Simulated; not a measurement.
# V3Ge: relaxation

The input file (plane waves):

```yaml
crystal:
  lattice:
    - [3.84720951, 0.0, 0.0]
    - [0.0, 3.84720951, 0.0]
    - [0.0, 0.0, 3.84720951]
  atoms:
    - { symbol: Ge, position: [0.0, 0.0, 0.0] }
    - { symbol: V, position: [0.0, 0.5, 0.5] }
    - { symbol: V, position: [0.5, 0.0, 0.5] }
    - { symbol: V, position: [0.5, 0.5, 0.0] }
  symmetry: { tolerance: 0.0003 }
kpoints:
  mp_grid: { grid: [9, 9, 9], shift: [0, 0, 0] }
magnetization:
  spin_polarized: false
scf:
  occupations: { method: fermi_dirac }
  lower_state_search: "off"
hamiltonian:
  pseudopotentials: { kind: paw }
  xc: r2scan
basis:
  ecutwfc: 500
  fft_grid_basis: typed
relax:
  max_steps: 80
  cell: { p_target: 0.0 }
output:
  forces: true
  stress: true
  eigenvalues: true
  bader: true
  populations: true
  elf: true
  write_potential: true
  volumetric_format: npy
  dos:
    e_range: [-12, 8]
    de: 0.05
    projected: { site_lists: { Ge: [Ge], V: [V] } }
checkpoint:
  read: saved_state
```

Run with:

```bash
dft run input.yaml --threads 2 --pin off --max-ram 3584MiB --backend cpu --events-out ev --progress --plain --runs-dir out
```

Origin of the cell: a known structure type with other elements, at an estimated volume, so it need not be a known compound.

The smearing width isn't typed, so it takes its default of 0.1 eV.

The saved state is a converged single point of the same cell.

Steps («new basis» is an SCF on plane waves selected anew at the same cell):

```
step  ΔF (meV/atom)  max force component (eV/Å)  P (GPa)  volume (Å³)  SCF iterations   step was
   1            0.0                       0.000    -9.93        56.94               6   accepted
   2          -22.4                       0.000     4.69        52.47               7   accepted
   3          -26.6                       0.000    -0.41        53.82               7   accepted
   4          -26.7                       0.000    -0.02        53.71               4   accepted
   5          -26.4                       0.000    -0.04        53.71               7  new basis
```

Before:

Space group Pm-3m (No. 221); the run's cell has a = 3.847 Å, b = 3.847 Å, c = 3.847 Å, α = 90.00°, β = 90.00°, γ = 90.00°. Shortest distances: Ge–V 2.72 Å, V–V 2.72 Å.

After:

Space group Pm-3m (No. 221); the run's cell has a = 3.773 Å, b = 3.773 Å, c = 3.773 Å, α = 90.00°, β = 90.00°, γ = 90.00°. Shortest distances: Ge–V 2.67 Å, V–V 2.67 Å.

```xyz
4
Lattice="3.7730 0.0000 0.0000 0.0000 3.7730 0.0000 0.0000 0.0000 3.7730" Properties=species:S:1:pos:R:3 pbc="T T T"
Ge    0.0000    0.0000    0.0000
V     0.0000    1.8865    1.8865
V     1.8865    0.0000    1.8865
V     1.8865    1.8865    0.0000
```

* Free energy lowered by: 26.4 meV/atom
* Volume change: -5.67 %
* Final pressure: -0.04 GPa
* Relaxation steps listed: 5

Caveats: no spin polarisation, so a magnetic state may lie lower; the relaxation held the start's symmetry, so the end may be a saddle point.

It ran for 22 s on 2 threads of Intel(R) Xeon(R) 6975P-C (Granite Rapids), on a shared host, peak memory 0.58 GiB, from a saved density.
